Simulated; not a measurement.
Infrared lines of transverse zone-centre modes from LDA in a plane-wave PAW code:

| ω (cm⁻¹) | relative intensity |
|---|---|
| 152 | 100 |
| 306 | 4.7 |

### Question
Which compound is it?
A) BaZrS3, Pnma (Ba on 4c, Zr on 4a, S on 4c, S on 8d)
B) MgI2, CdI2 type
C) Si3N4, P6_3/m (Si on 6h, N on 2c, N on 6h)
D) HfS2, CdI2 type

### Answer
D, HfS2, CdI2 type

Space group P-3m1 (CdI2 type). The LDA relaxation kept the symmetry of its start; phonons on a q-mesh show no instability. No spin polarisation was allowed. A crystal of weakly bound layers computed without a dispersion correction: the cell and the soft elastic constants depend strongly on that. Spin–orbit coupling is left out wherever it is not named.

Potentials: the later of the program's two PAW sets.
